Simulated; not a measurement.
## Energy ranking of Li₂Sn structures

Level of theory: DFT PBE, scalar-relativistic, plane waves, PAW. Settings: cutoff 420 eV, Γ-centred meshes spaced at most about 0.3 Å⁻¹, and about 0.25 Å⁻¹ or finer for metals (2π included), Gaussian smearing. No spin polarisation.

Formation energies are uncorrected and refer to the elements' standard structures at the same level. The references include grey tin.

These are static total energies at zero pressure. Larger cells and other orderings weren't all tried, so the list isn't exhaustive.

Invented guesses were relaxed alike, and ends that match in structure were merged. ΔE counts from the first row. Coordination counts all near atoms (those within 1.25 times the shortest distance at each site; a plus sign parts nearer from farther groups). The ends were matched against large subsets of the Crystallography Open Database and the Materials Project, so a missing match doesn't prove that a structure is unreported.

| # | reached from | type and space group | atoms | Å³/atom | coordination | ΔE (meV/atom) | gap on mesh (eV) | in databases |
| --- | --- | --- | --- | --- | --- | --- | --- | --- |
| 1 | AlB2 type (P6/mmm) | P6/mmm (No. 191) | 3 | 18.9 | Li 3+8, Sn 14 | 0 | 0.00 | no match |
| 2 | ThSi2 type (I4_1/amd) | I4_1/amd (No. 141) | 6 | 22.0 | Li 11, Sn 8+4 | 150 | 0.00 | no match |
| 3 | close-packed layers stacked ABC | P-3m1 (No. 164) | 3 | 22.0 | Li 12, Sn 6+6 | 204 | 0.00 | no match |
| 4 | fluorite type (Fm-3m) | fluorite, Fm-3m (No. 225) | 3 | 23.5 | Li 4+6, Sn 8 | 312 | 0.00 | no match |

The lowest: Space group P6/mmm (No. 191), hexagonal, a = 4.670 Å, c = 2.998 Å. Li is surrounded by 3 Li at 2.70 Å, 2 Li at 3.00 Å and 6 Sn at 3.09 Å; Sn is surrounded by 2 Sn at 3.00 Å and 12 Li at 3.09 Å. Its energy over the elements is −0.38 eV/atom. It lies below the elements, which doesn't yet make it stable against other compounds or structures. An observed structure of this formula, if there is one, may be missing.

```
Li Sn
1.0
     4.67034    0.00000    0.00000
    -2.33517    4.04464    0.00000
     0.00000    0.00000    2.99775
Li Sn
2 1
Cartesian
  0.0000 2.6964 1.4989
  2.3352 1.3482 1.4989
  0.0000 0.0000 0.0000
```

The second: Space group I4_1/amd (No. 141), tetragonal, a = 3.283 Å, c = 24.510 Å. Li is surrounded by 4 Sn at 2.90 Å, 6 Li at 3.11–3.28 Å and 1 Li at 3.48 Å; Sn is surrounded by 8 Li at 2.90 Å and 4 Sn at 3.28 Å. Counting all near atoms, the first has Li 3+8, Sn 14 and the second has Li 11, Sn 8+4. Cells relaxed within their symmetry can be saddle points.

```
Li Sn
1.0
    -1.64152    1.64152   12.25492
     1.64152   -1.64152   12.25492
     1.64152    1.64152  -12.25492
Li Sn
4 2
Direct
  0.42892 0.42892 0.00000
  0.17892 0.67892 0.50000
  0.32108 0.82108 0.50000
  0.57108 0.57108 0.00000
  0.00000 0.00000 0.00000
  0.75000 0.25000 0.50000
```

Some candidate types were left out of the draw beforehand, so a known form may be missing.
